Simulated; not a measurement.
MgO:
```
CELL_PARAMETERS angstrom
      0.00000     2.10748     2.10748
      2.10748     0.00000     2.10748
      2.10748     2.10748     0.00000
ATOMIC_POSITIONS crystal
  Mg 0.00000 0.00000 0.00000
  O  0.50000 0.50000 0.50000
```

Relaxed with PBEsol. Special points in fractions of this cell's reciprocal vectors: Γ (0.000, 0.000, 0.000); X (0.500, 0.000, 0.500); U (0.625, 0.250, 0.625); K (0.375, 0.375, 0.750); L (0.500, 0.500, 0.500); W (0.500, 0.250, 0.750).

**Question.** List the band energies nearest the valence-band maximum at these points for the unnamed program at the PBEsol level (PAW).

**Answer.** In eV from the valence-band maximum; about four levels below and three above (degenerate sets whole), none deeper than 8.9 eV; … stands for higher levels left out; points with the same levels are listed once.

```csv
k,below,above
Γ,0.00 0.00 0.00,4.62 …
X,-4.10 -1.35 -1.35,8.95 …
U,-3.51 -2.73 -1.15,9.93 …
L,-4.66 -0.65 -0.65,7.74 …
W,-2.97 -2.97 -1.78,…
```

Space group Fm-3m (rock salt). Symmetry was held in the PBEsol relaxation; phonons on a q-mesh show no instability. The volume moved by -16 % from the start of the relaxation.

Potentials: the earlier of the program's two PAW sets. The files were generated under PBE; for other functionals the program regenerates the frozen cores, and for LDA and PBEsol the local potential too.
